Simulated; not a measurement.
Input:

Input:
```yaml
crystal:
  lattice:
    - [3.3375052657, 5.8633383759, 0.0]
    - [-3.3375052657, 5.8633383759, 0.0]
    - [-2.1165438526, 0.0, 6.337685931]
  atoms:
    - { symbol: Si, position: [0.9446157315, 0.8857182575, 0.5243048401] }
    - { symbol: Si, position: [0.1142817425, 0.0553842685, 0.0243048401] }
    - { symbol: Cu, position: [0.2573281723, 0.2331564056, 0.5026772117] }
    - { symbol: Cu, position: [0.7668435944, 0.7426718277, 0.0026772117] }
    - { symbol: Cu, position: [0.589961701, 0.5839389014, 0.5005002724] }
    - { symbol: Cu, position: [0.4160610986, 0.410038299, 0.0005002724] }
    - { symbol: Se, position: [0.4707282379, 0.6986702872, 0.1226437707] }
    - { symbol: Se, position: [0.3013297128, 0.5292717621, 0.6226437707] }
    - { symbol: Se, position: [0.6490097733, 0.8672950949, 0.6266590849] }
    - { symbol: Se, position: [0.1327049051, 0.3509902267, 0.1266590849] }
    - { symbol: Se, position: [0.8120530057, 0.0307176751, 0.1447048203] }
    - { symbol: Se, position: [0.9692823249, 0.1879469943, 0.6447048203] }
kpoints:
  mp_grid: { grid: [5, 5, 5] }
hamiltonian:
  xc: r2scan
  pseudopotentials: { kind: paw }
scf:
  occupations: { method: gaussian, width: 0.01 }
relax:
  f_tol: 0.01
  max_steps: 60
  cell: { stress_tol: 0.008 }
output: { eigenvalues: true }
```

Output (shortened):

```
Pseudopotential: Si, paw, valence charge 4
Pseudopotential: Cu, paw, valence charge 19
Pseudopotential: Se, paw, valence charge 16
Functional definition: r2SCAN
Crystal: 12 atoms, lattice volume = 248.043 Å³
Basis set: ecut = 500 eV, 6307 PW (Γ), exchange–correlation on 200×200×200 points (64 copies of the dense FFT grid, shifted against one another)
Bands: 108, of which v1, the nominal top of the filled ones, is band 90 counted from 1 (89 counted from 0)
Symmetry: 2 space group operations
Space group: Cc (ITA 9), of the structure as read, at distance tolerance 6.3e-5 Å
k-points: 39 of 125 (time reversal used)
SCF 1 converged in 11 iterations: F = -60676.092902 eV  dr2 = 9.97e-8
relax step   1: F+E_penalty+E_count = -60676.09290156 eV  Δ(F+E_penalty+E_count) = +0.000e0 eV  max|allowed force component| = 1.152e-2 eV/Å  Δτ_max = 0.0000 Å  P = +0.008 GPa  Ω = 248.043 Å³  (11 SCF iters, dr2 threshold 1.00e-7 eV, accepted)
Crystal: 12 atoms, lattice volume = 248.064 Å³
SCF 2 converged in 6 iterations: F = -60676.092942 eV  dr2 = 2.61e-9
relax step   2: F+E_penalty+E_count = -60676.09294190 eV  Δ(F+E_penalty+E_count) = -4.034e-5 eV  max|allowed force component| = 8.533e-3 eV/Å  Δτ_max = 0.0014 Å  P = +0.002 GPa  Ω = 248.064 Å³  energy of the carried Pulay correction = -3.846e-6 eV  (6 SCF …
Crystal: 12 atoms, lattice volume = 248.052 Å³
SCF 3 converged in 10 iterations: F = -60676.092988 eV  dr2 = 7.28e-11
relax step   3: F+E_penalty+E_count = -60676.09298822 eV  Δ(F+E_penalty+E_count) = -4.632e-5 eV  max|allowed force component| = 2.290e-3 eV/Å  Δτ_max = 0.0040 Å  P = +0.003 GPa  Ω = 248.052 Å³  energy of the carried Pulay correction = -1.584e-6 eV  (10 SCF …
Crystal: 12 atoms, lattice volume = 248.074 Å³
SCF 4 converged in 8 iterations: F = -60676.092986 eV  dr2 = 1.47e-10
relax step   4: F+E_penalty+E_count = -60676.09298649 eV  Δ(F+E_penalty+E_count) = +1.733e-6 eV  max|allowed force component| = 1.092e-3 eV/Å  Δτ_max = 0.0006 Å  P = -0.002 GPa  Ω = 248.074 Å³  energy of the carried Pulay correction = -5.594e-6 eV  (8 SCF …
Crystal: 12 atoms, lattice volume = 248.074 Å³
SCF 5 converged in 6 iterations: F = -60676.092992 eV  dr2 = 2.87e-12
relax step   5: F+E_penalty+E_count = -60676.09299197 eV  Δ(F+E_penalty+E_count) = -5.476e-6 eV  max|allowed force component| = 1.093e-3 eV/Å  Δτ_max = 0.0000 Å  P = -0.002 GPa  Ω = 248.074 Å³  stress off target by 4.69e-3 GPa  SCF on the basis re-selected at …
SCF converged after 6 iterations
Stability not checked: this state was not tested for a lower state beside it, because too few of the mixer's solves of this state at the end of the SCF gave a …
Free energy (F): -60676.092992 eV
Harris-Foulkes:  -60676.092992 eV  (|F-HF|=3.64e-11)
Internal energy: -60676.092992 eV  (E = F + TS)
E sigma→0 (E₀):  -60676.092992 eV
Fermi energy:    9.392092 eV
--- Per-component energies (eV) ---
  E_band       = -4383.879085
  E_kinetic    = 1996.345569
  E_local      = -37911.995733  (includes V_loc(G=0)·N_el)
  E_nonlocal   = -1897.918829
  E_hartree    = 17691.848023
  E_xc         = -1023.320760
  E_vxc        = -1225.760737  (∫ρ·V_xc dr)
  E_paw        = -19339.509452  (= ΣΔE_a)
  E_vpaw       = -798.310789  (= ΣTr[D̂ρ^β])
  E_aug_tail   = -0.000659  (compensation charges beyond the density's cutoff)
  E_vtau       = 70.066098  (kinetic-family band-sum trace: ∫τ·v_τ [+ j·A + Jᵃ·Aᵃ] dr)
  E_ewald      = -20179.595231
  E_core_change = -11.945919  (= ΣΔE_core)
  E_smearing   =  0.000000  (= −TS)
  E_closure    =  0.000000  (closes the sum)
  Σ components = -60676.092992   (vs F -60676.092992, Δ=0.00e0)
--- Forces (eV/Å), atoms counted from 1 ---
  atom   1  Si     0.00009026     0.00005199     0.00078107
  atom   2  Si     0.00009026    -0.00005199     0.00078107
  atom   3  Cu    -0.00012300     0.00007601    -0.00026736
  atom   4  Cu    -0.00012300    -0.00007601    -0.00026736
  atom   5  Cu     0.00023447     0.00018424    -0.00013281
  atom   6  Cu     0.00023447    -0.00018424    -0.00013281
  atom   7  Se     0.00038203     0.00015522     0.00043001
  atom   8  Se     0.00038203    -0.00015522     0.00043001
  atom   9  Se     0.00051049    -0.00016656    -0.00047242
  atom  10  Se     0.00051049     0.00016656    -0.00047242
  atom  11  Se    -0.00109296    -0.00050138    -0.00033807
  atom  12  Se    -0.00109296     0.00050138    -0.00033807
  max |Σ_I F_I| component: 2.60e-6 eV/Å
--- Stress (GPa, compression-positive) ---
       -0.001106       0.000000       0.001995
        0.000000      -0.004695       0.000000
        0.001995       0.000000      -0.001296
  P = ⅓ Tr σ = -0.0024 GPa (-0.024 kbar)
--- Band table (eV; the first three rows and the last of 39) ---
  k-point 0: bands = ["-106.5849", "-106.5849", "-106.5431", "-106.5431", "-62.4683", "-62.4683", "-62.4395", "-62.4395", "-62.4373", "-62.4371", "-62.4165", "-62.4164", "-62.3899", "-62.3898", "-62.3686", "-62.3686", "-40.6499", "-40.6497", "-40.6491", …
  k-point 1: bands = ["-106.5849", "-106.5849", "-106.5431", "-106.5431", "-62.4683", "-62.4683", "-62.4395", "-62.4395", "-62.4372", "-62.4371", "-62.4165", "-62.4164", "-62.3899", "-62.3898", "-62.3686", "-62.3686", "-40.6499", "-40.6497", "-40.6491", …
  k-point 2: bands = ["-106.5849", "-106.5849", "-106.5431", "-106.5431", "-62.4683", "-62.4683", "-62.4395", "-62.4395", "-62.4372", "-62.4372", "-62.4164", "-62.4164", "-62.3899", "-62.3899", "-62.3686", "-62.3686", "-40.6498", "-40.6498", "-40.6491", …
  k-point 38: bands = ["-106.5849", "-106.5849", "-106.5431", "-106.5431", "-62.4683", "-62.4683", "-62.4395", "-62.4395", "-62.4372", "-62.4372", "-62.4164", "-62.4164", "-62.3899", "-62.3898", "-62.3686", "-62.3686", "-40.6499", "-40.6497", "-40.6491", …
--- Relaxed structure (4 steps of the walk, 4 accepted, 1 SCFs on fresh bases) ---
  F+E_penalty+E_count = -60676.09299197 eV   max|allowed force component| = 1.093e-3 eV/Å   (the final SCF, on the basis selected at the relaxed cell)
  cell:  # Å, volume = 248.0735 Å³
    - [3.3380318406466936, 5.864037062504441, -0.0004048745191501735]
    - [-3.3380318406466936, 5.864037062504441, 0.0004048745191501735]
    - [-2.1176466183538163, 0.0, 6.3369576260829135]
  atoms:
    - { symbol: Si, position: [0.9444793604484406, 0.8857398333958784, 0.5240315143586257] }
    - { symbol: Si, position: [0.11426016660412172, 0.05552063955155928, 0.02403151435862574] }
    - { symbol: Cu, position: [0.257194013055343, 0.2332236737474806, 0.5025817048204128] }
    - { symbol: Cu, position: [0.7667763262525192, 0.7428059869446567, 0.0025817048204128633] }
    - { symbol: Cu, position: [0.5899780232816328, 0.5833468942464554, 0.5012175617601122] }
    - { symbol: Cu, position: [0.41665310575354453, 0.41002197671836715, 0.0012175617601123505] }
    - { symbol: Se, position: [0.4707459616499033, 0.698780773158762, 0.12284360611504243] }
    - { symbol: Se, position: [0.3012192268412379, 0.5292540383500968, 0.6228436061150423] }
    - { symbol: Se, position: [0.6488980410845007, 0.8674406430744854, 0.6263754084310013] }
    - { symbol: Se, position: [0.1325593569255144, 0.35110195891549906, 0.12637540843100128] }
    - { symbol: Se, position: [0.8120743147508245, 0.030637896647583526, 0.1444402046148053] }
    - { symbol: Se, position: [0.9693621033524165, 0.18792568524917552, 0.6444402046148052] }
```

Cost: about 30 core-minutes (a rough figure) on shared cores.

The workflow started from a Materials Project entry (that database holds measured and hypothetical structures alike); the Crystallography Open Database copy checked does not list it. With Si and Cu taken as one species the cell comes close to the higher symmetry F-43m (zincblende), though its lattice and Se positions are distorted from it: it is a superstructure of zincblende in which Cu and Si are ordered on the cation sites. Whether it is the stable phase at ambient conditions was not checked. The cell was relaxed with r²SCAN under the symmetry of its start; its stability against distortions is not shown here. No spin polarisation was allowed. Scalar-relativistic: spin–orbit coupling is off unless named, which matters more the heavier the elements.

Potentials: the later of the program's two PAW sets.

The program is a plane-wave DFT code.
